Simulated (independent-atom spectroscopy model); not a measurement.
Simulated characterisation of TbCo₁₂B₆

Density 8.344 g/cm³ (from a DFT-relaxed cell); formula mass 931 g/mol; mass fractions Tb 17.1 %, Co 76.0 %, B 7.0 %.

**Ion backscattering.** Simulated ion backscattering from a thin film (Rutherford cross sections with L'Ecuyer screening, mean atomic weights, no energy loss or resonances); ideal resolution, and atoms about as light as the ion give no peak.

Conditions: 1 MeV ⁴He ions, scattering angle 165°.

```csv
energy (keV),assignment,relative intensity,kinematic factor,cross section (b/sr)
217,B,1.3,0.2166,0.101
765,Co,100.0,0.7653,3.84
906,Tb,47.8,0.9057,22.0
```

**Neutron scattering length density.** Computed from tabulated neutron scattering lengths and cross sections; absorption goes as the wavelength, and magnetic scattering is left out.

Wavelength 4 Å.

```
Scattering length density                                : 3.73 × 10⁻⁶ Å⁻²
Absorption coefficient                                   : 60.9 cm⁻¹
Incoherent coefficient                                   : 0.366 cm⁻¹
N × coherent cross section (no crystal structure)        : 0.202 cm⁻¹
1/e length, absorption and incoherent                    : 0.163 mm
X-ray scattering length density at Cu Kα (rₑNΣf₁, Henke) : 58.0 × 10⁻⁶ Å⁻²
```
